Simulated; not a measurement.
Consider the following.

B6As:
```cif
data_As6B36
_chemical_formula_sum 'B36 As6'
_space_group_name_H-M_alt 'R-3m :H'
_space_group_IT_number 166
_space_group_name_Hall '-R 3 2"'
_cell_length_a 6.13212
_cell_length_b 6.13212
_cell_length_c 11.89678
_cell_angle_alpha 90.000
_cell_angle_beta 90.000
_cell_angle_gamma 120.000
loop_
_atom_site_label
_atom_site_type_symbol
_atom_site_symmetry_multiplicity
_atom_site_Wyckoff_symbol
_atom_site_fract_x
_atom_site_fract_y
_atom_site_fract_z
_atom_site_occupancy
B1 B 18 h 0.20658 0.10329 0.11837 1
B2 B 18 h 0.15033 0.30067 0.02792 1
As1 As 6 c 0.00000 0.00000 0.39964 1
```
(The calculation used a cell of 14 atoms; values per cell refer to that cell.)

This is the r²SCAN-relaxed structure.

Question: All from DFT-r²SCAN with PAW potentials, unless another level is named. Estimate the Born charges (a third of the trace).

Answer: B -0.21 to -0.10, As +0.92 e.

Question: Give the Bader charges.

Answer: B -0.06 to +0.15, As -0.27 e.

Question: Predict the static dielectric constant ε0 (ions relaxed, cell fixed).

Answer: 7.55 (xx = yy), 8.16 (zz).

Question: Next, the electronic dielectric constant ε∞ (DFPT)?

Answer: 7.36 (xx = yy), 7.49 (zz).

The workflow started from a Materials Project entry (that database holds measured and hypothetical structures alike); the Crystallography Open Database copy checked does not list it. Whether it is the stable phase at ambient conditions was not checked. Symmetry was held in the r²SCAN relaxation; of distortions, only those at the zone centre were tested. Spin–orbit coupling is left out wherever it is not named.

Potentials: the later of the program's two PAW sets.
